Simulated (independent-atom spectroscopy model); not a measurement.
Calculated thin-foil intensities (RBEB ionisation, xraylib yields and rates) for an ideal detector. Only a fixed set of main lines is modelled (Kα, Kβ; from Sc Lℓ, Lη, Lα, Lβ1-4,6,15, Lγ1-3; from Gd Mα and Mβ, which are rough), and Siegbahn partners within 80 eV are merged at their weighted mean. Lines under 0.5 % are left out. Conditions: 60 keV beam, spectrum up to 40 keV.

Q: Which composition gives this spectrum?

```
energy (keV)  relative intensity
       1.254                84.7
       2.905                 3.7
       3.112                 1.1
       3.286               100.0
       3.487                38.9
       3.559                10.0
       3.608                0.74
       3.714                11.0
       3.922                 4.4
       4.160                 1.9
       4.453                 3.4
       4.929                 1.0
       5.031                85.7
       5.489                37.2
       5.497                 5.6
       5.593                 8.4
       5.660                0.77
       5.851                14.0
       6.327                 6.2
       6.610                 3.3
      24.002                 4.7
      24.210                 8.8
      27.263                 2.4
      35.550                 1.2
      36.026                 2.2
```

In this model the signal per atom, relative to the largest, is 0.847 for the peak at 1.254, 1.00 for the peak at 3.286, 0.857 for the peak at 5.031.

A. Pr₂Mg₃In₃
B. Pr₂Mg₂In
C. Pr₂MgIn
D. PrMgIn

A: D. Assignments: 1.254 Mg Kα1,2, 2.905 In Lℓ, 3.112 In Lη, 3.286 In Lα1,2, 3.487 In Lβ1, 3.559 In Lβ3,4, 3.608 In Lβ6, 3.714 In Lβ2,15, 3.922 In Lγ1, 4.160 In Lγ2,3, 4.453 Pr Lℓ, 4.929 Pr Lη, 5.031 Pr Lα1,2, 5.489 Pr Lβ1, 5.497 Pr Lβ4, 5.593 Pr Lβ3, 5.660 Pr Lβ6, 5.851 Pr Lβ2,15, 6.327 Pr Lγ1, 6.610 Pr Lγ2,3, 24.002 In Kα2, 24.210 In Kα1, 27.263 In Kβ1,3, 35.550 Pr Kα2, 36.026 Pr Kα1. Intensity over signal per atom gives Mg 84.7/0.847 ≈ 100, In 100.0/1.00 ≈ 100, Pr 85.7/0.857 ≈ 100, in the ratio 1 : 1 : 1.
